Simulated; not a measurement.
Starting cell, MgSe (rock salt):

```yaml
crystal:
  lattice:
    - [0.00000, 2.73611, 2.73611]
    - [2.73611, 0.00000, 2.73611]
    - [2.73611, 2.73611, 0.00000]
  atoms:
    - { symbol: Se, position: [0.00000, 0.00000, 0.00000] }
    - { symbol: Mg, position: [0.50000, 0.50000, 0.50000] }
```

Two-dimensional scan of atom 1 (Se, nearest neighbour Mg at 2.736 Å; its periodic images, 3.9 Å or more away, move with it): u runs along (1.000, 0.000, 0.000), v along (0.000, 0.000, 1.000) (Cartesian). Cell and other atoms are fixed.

Calculation: r2SCAN (plane waves to 500 eV, PAW, scalar-relativistic). k mesh 8×8×8 (Γ-centred), Fermi-Dirac smearing 0.05 eV. Energies are smeared free energies. MgSe was relaxed with its symmetry unable to fall.

Changes of ΔE (meV/cell) from the point u = 0.000 Å, v = 0.000 Å when one coordinate moves alone (two changes are said to add if the coupling is within 5 % of the smaller one, nearly so within 20 %):

| point | change |
|---|---|
| u = 0.000 Å, v = -0.680 Å | 1361.5 |
| u = 0.000 Å, v = -0.340 Å | 179.7 |
| u = -0.680 Å, v = 0.000 Å | 1361.5 |
| u = -0.340 Å, v = 0.000 Å | 179.7 |
| u = 0.340 Å, v = 0.000 Å | 179.7 |
| u = 0.680 Å, v = 0.000 Å | 1361.5 |
| u = 0.000 Å, v = 0.340 Å | 179.7 |
| u = 0.000 Å, v = 0.680 Å | 1361.5 |

Question: Do the two effects add at u = 0.340 Å, v = 0.340 Å? Give the computed change.

Answer: The sum of the single changes is 179.7 + (179.7) = 359.4; the calculation gives 308.7, so the coupling contributes -50.7 (over 20 % of the smaller single change, not additive).

Question: Do the two effects add at u = 0.680 Å, v = -0.680 Å? Give the computed change.

Answer: The sum of the single changes is 1361.5 + (1361.5) = 2723.0; the calculation gives 1562.6, so the coupling contributes -1160.4 (over 20 % of the smaller single change, not additive).

Question: What is the change at u = -0.680 Å, v = -0.340 Å, where both move, and how far is it from the sum?

Answer: The sum of the single changes is 1361.5 + (179.7) = 1541.2; the calculation gives 1281.9, so the coupling contributes -259.3 (over 20 % of the smaller single change, not additive).

(For displaced atoms, the force is minus the slope of the energy, and its curvature is a force constant, which sets phonon frequencies.)
